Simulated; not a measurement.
Cs$_{2}$SnI$_{6}$ (K2PtCl6 type, space group Fm-3m)

```yaml
crystal:
  lattice:
    - [0.00000, 6.01654, 6.01654]
    - [6.01654, 0.00000, 6.01654]
    - [6.01654, 6.01654, 0.00000]
  atoms:
    - { symbol: Cs, position: [0.25000, 0.25000, 0.25000] }
    - { symbol: Cs, position: [0.75000, 0.75000, 0.75000] }
    - { symbol: Sn, position: [0.00000, 0.00000, 0.00000] }
    - { symbol: I, position: [0.75807, 0.24193, 0.24193] }
    - { symbol: I, position: [0.24193, 0.75807, 0.75807] }
    - { symbol: I, position: [0.24193, 0.75807, 0.24193] }
    - { symbol: I, position: [0.75807, 0.24193, 0.75807] }
    - { symbol: I, position: [0.24193, 0.24193, 0.75807] }
    - { symbol: I, position: [0.75807, 0.75807, 0.24193] }
```

The atoms are displaced by Q × the pattern below (from a DFPT mode at Γ, largest move 1; Q in Å), at fixed cell. It is one choice among 3 degenerate patterns.

```json
[
 {"atom": "Cs1", "x": "0.000", "y": "0.000", "z": "0.080"},
 {"atom": "Cs2", "x": "0.000", "y": "0.000", "z": "0.080"},
 {"atom": "Sn3", "x": "0.000", "y": "0.000", "z": "0.838"},
 {"atom": "I4", "x": "0.000", "y": "0.000", "z": "-0.738"},
 {"atom": "I5", "x": "0.000", "y": "0.000", "z": "-0.738"},
 {"atom": "I6", "x": "0.000", "y": "0.000", "z": "-0.738"},
 {"atom": "I7", "x": "0.000", "y": "0.000", "z": "-0.738"},
 {"atom": "I8", "x": "0.000", "y": "0.000", "z": "1.000"},
 {"atom": "I9", "x": "0.000", "y": "0.000", "z": "1.000"}
]
```

Computed with PBE (plane waves to 420 eV, PAW, scalar-relativistic). k mesh 5×5×5 (Γ-centred), Fermi-Dirac smearing 0.05 eV. E stands for the smeared free energy. As the smearing reaches across the gap at some points, energies and forces of such displacements shift with the k mesh and the smearing. Cs2SnI6 was relaxed with its symmetry unable to fall. Spin-orbit coupling is left out, though I is heavy. The relaxed volume of Cs2SnI6 is well above the measured one; the method has no dispersion term. The zero of ΔE is the undisplaced structure. The last digit holds for this mesh only.

```csv
Q (Å),ΔE (meV/cell)
-0.2800,485.6
-0.2333,withheld
-0.1867,216.1
-0.1400,121.5
-0.0933,54.0
-0.0467,13.5
0.0000,0.0
0.0467,13.5
0.0933,54.0
0.1400,121.5
0.1867,216.1
0.2333,withheld
0.2800,485.6
```

**Question.** Fit an even polynomial form (powers 2, 4) to the given rows and predict ΔE at Q = -0.2333.

**Answer.** Least squares on the 11 given rows: ΔE = (6203)·Q² + (-115.7)·Q⁴, in meV/cell with Q in Å; root-mean-square residual 0.02 meV/cell. At -0.2333 the fit gives 337.3 meV/cell; the calculation gives 337.6 meV/cell, so the interpolation is off by -0.3 (-0.1 %). The quadratic term alone would give 337.6 meV/cell.

(For displaced atoms, the force is minus the slope of the energy, and its curvature is a force constant, which sets phonon frequencies.)
